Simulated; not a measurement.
BeO:
```
CELL_PARAMETERS angstrom
      2.68559     0.00000     0.00000
     -1.34280     2.32579     0.00000
      0.00000     0.00000     4.35919
ATOMIC_POSITIONS crystal
  Be 0.33333 0.66667 0.99982
  Be 0.66667 0.33333 0.49982
  O  0.33333 0.66667 0.37768
  O  0.66667 0.33333 0.87768
```

Relaxed with HSE06. Special points in fractions of this cell's reciprocal vectors: Γ (0.000, 0.000, 0.000); M (0.500, 0.000, 0.000); K (0.333, 0.333, 0.000); A (0.000, 0.000, 0.500); L (0.500, 0.000, 0.500); H (0.333, 0.333, 0.500).

**Question.** List the band energies nearest the valence-band maximum at these points for plane-wave PAW HSE06.

**Answer.** In eV from the valence-band maximum; about four levels below and three above (degenerate sets whole), none deeper than 8.9 eV; points with the same levels are listed once.

```tsv
k	below	above
Γ	-1.12 -1.12 -0.05 -0.05 0.00	9.64 13.81 16.57 16.57
M	-3.70 -2.90 -2.11 -1.03	11.74 12.22 15.66
K	-3.98 -3.98 -3.16 -2.64 -2.64	10.96 15.10 16.88 16.88
A	-0.60 -0.60 -0.60 -0.60	12.01 12.01 16.95 16.95
L	-2.05 -2.05 -1.89 -1.89	10.98 10.98 16.86 16.86
H	-4.80 -4.80 -1.40 -1.40	13.73 13.73 14.25 14.25
```

Space group P6_3mc (wurtzite). The HSE06 relaxation kept the symmetry of its start. The hybrid was solved on a 9×9×5 mesh and the path; its band edges are the extreme levels among these.

Potentials: the earlier of the program's two PAW sets. The files were generated under PBE; for other functionals the program regenerates the frozen cores, and for LDA and PBEsol the local potential too.
